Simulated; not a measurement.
Ce:
```xyz
1
Lattice="2.8494 1.6485 0.0000 -2.8494 1.6485 0.0000 -1.8920 0.0000 2.6913" Properties=species:S:1:pos:R:3 pbc="T T T"
Ce    -0.9460     0.0000     1.3456
```

Relaxed with r²SCAN.

Problem. Which orbitals make up the states near the Fermi level in DFT-r²SCAN with PAW potentials?

Solution. Within 0.5 eV of the Fermi level: Ce 4f 73 %, Ce 5d 20 %. Projections are on Löwdin-orthogonalised atomic valence shells; empty p or d shells of many metals are not among them.

Problem. Tabulate the density of states.

Solution. States/eV per cell of 1 atom, in 0.25 eV bins, energy from the Fermi level.

| E (eV) | total | Ce 4f | Ce 5d | Ce 6s |
|---|---|---|---|---|
| -3.45 | 0.00 | 0.00 | 0.00 | 0.00 |
| -3.20 | 0.08 | 0.00 | 0.08 | 0.00 |
| -2.95 | 0.18 | 0.00 | 0.17 | 0.00 |
| -2.70 | 0.31 | 0.01 | 0.27 | 0.01 |
| -2.45 | 0.53 | 0.02 | 0.46 | 0.03 |
| -2.20 | 0.85 | 0.05 | 0.70 | 0.05 |
| -1.95 | 1.26 | 0.11 | 0.99 | 0.09 |
| -1.70 | 1.95 | 0.23 | 1.44 | 0.15 |
| -1.45 | 2.26 | 0.37 | 1.58 | 0.17 |
| -1.20 | 1.61 | 0.35 | 1.04 | 0.12 |
| -0.95 | 1.10 | 0.32 | 0.67 | 0.06 |
| -0.70 | 2.06 | 0.86 | 1.04 | 0.07 |
| -0.45 | 2.08 | 1.02 | 0.90 | 0.08 |
| -0.20 | 1.37 | 0.79 | 0.47 | 0.05 |
| 0.05 | 1.76 | 1.17 | 0.41 | 0.12 |
| 0.30 | 3.59 | 2.84 | 0.54 | 0.13 |
| 0.55 | 9.43 | 8.87 | 0.44 | 0.06 |
| 0.80 | 19.28 | 18.14 | 0.99 | 0.06 |
| 1.05 | 12.92 | 12.01 | 0.79 | 0.06 |
| 1.30 | 5.74 | 4.56 | 1.09 | 0.03 |

Space group C2/m (nearly fcc (Cu type)). The cell lies within 0.08 Å of space group Fm-3m (fcc (Cu type)). The cell keeps a stress of up to 0.3 GPa. The r²SCAN relaxation kept the symmetry of its start. The run is not spin-polarised. The 4f shell is in the valence. No Hubbard U is applied. Spin–orbit coupling is left out wherever it is not named.

Potentials: the later of the program's two PAW sets.
